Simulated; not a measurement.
**Kick test of a cell of Mg2S3**

The structure comes from a proposed guess, relaxed at this level; another structure or a mixture of phases may lie lower.

These are results of an electronic-structure code, DFT PBE, scalar-relativistic, plane waves, PAW, not measurements. Cutoff 420 eV; k points 12×12×4 on the computed 5-atom cell (Γ-centred); Gaussian smearing, width 0.02 eV; no spin polarisation.

The cell below (5 atoms, space group P-3m1 (No. 164)) is relaxed within its symmetry.

```xyz
5
Lattice="3.8045 0.0000 0.0000 -1.9023 3.2948 0.0000 0.0000 0.0000 7.9774" Properties=species:S:1:pos:R:3 pbc="T T T"
Mg    0.0000    2.1966    1.6196
Mg    1.9023    1.0983    6.3578
S     0.0000    0.0000    2.9179
S     0.0000    0.0000    5.0595
S     0.0000    0.0000    0.0000
```

For the test a repeat of it with 10 atoms (edges 3.80, 6.59, 7.98 Å) was strained at random (σ = 1.5 % a component), the atoms were moved at random (σ = 0.05 Å), and all was relaxed again on a coarse 4×2×2 mesh (in the run’s order of axes) with 0.10 eV smearing, with no symmetry imposed.

Question: Is the structure stable against such a distortion?

Answer: It doesn't return. The energy falls by 98 meV/atom on that mesh, the volume changes by -1.9 %, and the end has space group R-3m (No. 166) at a loose tolerance. Relaxed again on an 8×8×4 mesh with 0.02 eV smearing, the new structure lies 73 meV/atom below the first (mesh in the axes of the run's cell; the cell below is made exact in the group named). Space group R-3m (No. 166), trigonal, a = 3.863 Å, c = 22.755 Å. Around Mg lie 6 S at 2.55–2.70 Å; around S on a site of symmetry 3m lie 1 S at 2.10 Å and 3 Mg at 2.55 Å; around S on a site of symmetry -3m lie 6 Mg at 2.70 Å.

```cif
data_structure
_symmetry_space_group_name_H-M 'P 1'
_symmetry_Int_Tables_number 1
_cell_length_a 7.9062
_cell_length_b 7.9062
_cell_length_c 7.9062
_cell_angle_alpha 28.281
_cell_angle_beta 28.281
_cell_angle_gamma 28.281
_cell_volume 98.03
loop_
_atom_site_label
_atom_site_type_symbol
_atom_site_fract_x
_atom_site_fract_y
_atom_site_fract_z
_atom_site_occupancy
Mg1 Mg 0.73329 0.73329 0.73329 1
Mg2 Mg 0.26671 0.26671 0.26671 1
S1 S 0.45389 0.45389 0.45389 1
S2 S 0.54611 0.54611 0.54611 1
S3 S 0.00000 0.00000 0.00000 1
```

Wall times, where recorded: PBE single point (10 atoms), 7.3 s; PBE cell relaxation (3 runs, 5 to 10 atoms), 45 s to 2.1 min each. They ran on one thread of Intel Xeon at 2.7 GHz. Launch command: `dft run input.yaml --threads 1 --pin off --max-ram 2560MiB --backend cpu --events-out ev --progress --plain --runs-dir out`. This isn't a like-for-like benchmark. The hosts were shared, so the times are rough. The program was a development build.
